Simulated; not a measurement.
Data:

GaN:
```
GaN
1.0
    0.00000     2.24901     2.24901
    2.24901     0.00000     2.24901
    2.24901     2.24901     0.00000
N Ga
1 1
Direct
  0.75000   0.75000   0.75000
  0.00000   0.00000   0.00000
```

This is the HSE06-relaxed structure.

Task: All from HSE06 in a plane-wave PAW code, unless another level is named. Give the band gap.

Result: 3.00 eV (direct).

Task: What about the valence-band maximum?

Result: at Γ.

Space group F-43m (zinc blende). The HSE06 relaxation kept the symmetry of its start. The hybrid was solved on a coarse mesh, the path and, where they were found, the r²SCAN edge points; its band edges are the extreme levels among these. Spin–orbit coupling is left out wherever it is not named.

Potentials: the later of the program's two PAW sets.
